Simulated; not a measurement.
### Question
SrAl2H2 in space group P-3m1 (No. 164; H on 2d, Al on 2d, Sr on 1a) is relaxed with DFT-r²SCAN with PAW potentials. What lattice parameters of the conventional cell result?

### Answer
a = 4.522 Å, c = 4.767 Å.

### Question
Give the free coordinates with the occupied sites.

### Answer
In one choice of origin and axes:

```tsv
atom	site	symmetry	x	y	z
H	2d	3m.	0.3333	0.6667	0.1029
Al	2d	3m.	0.3333	0.6667	0.4592
Sr	1a	-3m.	0.0000	0.0000	0.0000
```

### Question
Is it a metal or does it have a gap at this level?

### Answer
No gap at this level.

The workflow started from an entry of the Crystallography Open Database (COD). Whether it is the stable phase at ambient conditions was not checked. The r²SCAN relaxation kept the symmetry of its start; its stability against distortions is not shown here. Spin–orbit coupling is left out wherever it is not named.

Potentials: the later of the program's two PAW sets.
